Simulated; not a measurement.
GdN:
```xyz
2
Lattice="0.0000 2.4613 2.4613 2.4613 0.0000 2.4613 2.4613 2.4613 0.0000" Properties=species:S:1:pos:R:3 pbc="T T T"
Gd     0.0000     0.0000     0.0000
N      2.4613     2.4613     2.4613
```
The run started spin-polarised and ended ferromagnetic.

Relaxed with PBEsol.

**Question.** Which orbitals make up the states near the Fermi level in PBEsol (plane waves, PAW)?

**Answer.** Within 0.5 eV of the Fermi level: N 2p 55 %, Gd 5d 34 %, Gd 4f 9 %. Projections are on Löwdin-orthogonalised atomic valence shells; empty p or d shells of many metals are not among them.

**Question.** Tabulate the density of states.

**Answer.** States/eV per cell of 2 atoms, in 0.25 eV bins, energy from the Fermi level.

```csv
E (eV),total,Gd 4f,N 2p,Gd 5d
-7.85,0.00,0.00,0.00,0.00
-7.60,0.00,0.00,0.00,0.00
-7.35,0.00,0.00,0.00,0.00
-7.10,0.00,0.00,0.00,0.00
-6.85,0.00,0.00,0.00,0.00
-6.60,0.00,0.00,0.00,0.00
-6.35,0.00,0.00,0.00,0.00
-6.10,0.00,0.00,0.00,0.00
-5.85,0.00,0.00,0.00,0.00
-5.60,0.00,0.00,0.00,0.00
-5.35,0.00,0.00,0.00,0.00
-5.10,0.00,0.00,0.00,0.00
-4.85,0.00,0.00,0.00,0.00
-4.60,0.05,0.00,0.02,0.02
-4.35,0.21,0.01,0.10,0.08
-4.10,0.60,0.08,0.27,0.18
-3.85,1.30,0.37,0.52,0.27
-3.60,1.98,0.91,0.65,0.28
-3.35,5.76,4.43,0.91,0.30
-3.10,20.45,19.35,0.67,0.30
-2.85,2.07,1.04,0.63,0.27
-2.60,2.12,0.50,1.05,0.45
-2.35,2.65,0.34,1.55,0.66
-2.10,2.76,0.30,1.68,0.66
-1.85,3.12,0.26,1.98,0.73
-1.60,3.57,0.24,2.31,0.82
-1.35,2.68,0.22,1.77,0.55
-1.10,1.37,0.16,0.91,0.25
-0.85,0.56,0.06,0.34,0.14
-0.60,0.41,0.04,0.28,0.08
-0.35,0.24,0.02,0.17,0.03
-0.10,0.10,0.01,0.07,0.02
0.15,0.12,0.01,0.05,0.06
0.40,0.17,0.01,0.04,0.12
0.65,0.26,0.03,0.05,0.18
0.90,0.36,0.07,0.05,0.23
1.15,0.53,0.16,0.06,0.30
1.40,1.03,0.54,0.07,0.40
1.65,1.98,1.45,0.07,0.42
1.90,6.81,6.37,0.06,0.31
2.15,14.03,13.50,0.10,0.36
2.40,3.86,3.28,0.17,0.39
2.65,1.21,0.71,0.16,0.32
2.90,0.87,0.33,0.14,0.37
3.15,0.82,0.21,0.14,0.45
3.40,0.85,0.15,0.15,0.52
3.65,0.86,0.12,0.14,0.55
3.90,0.89,0.10,0.15,0.59
4.15,0.96,0.08,0.16,0.64
4.40,1.01,0.07,0.16,0.67
4.65,1.08,0.05,0.18,0.73
```

Space group Fm-3m (rock salt). The PBEsol relaxation kept the symmetry of its start. Magnetic state: ferromagnetic, chosen from 3 collinear starts compared on coarse meshes (ties went to the first, and starts can fall back to one state), not a proven ground state. The 4f shell is in the valence, and the state reached may lie above the lowest one. No Hubbard U is applied. A small band overlap can be real or an error of a semilocal functional. Scalar-relativistic: spin–orbit coupling is off unless named, which matters more the heavier the elements.

Potentials: the later of the program's two PAW sets.
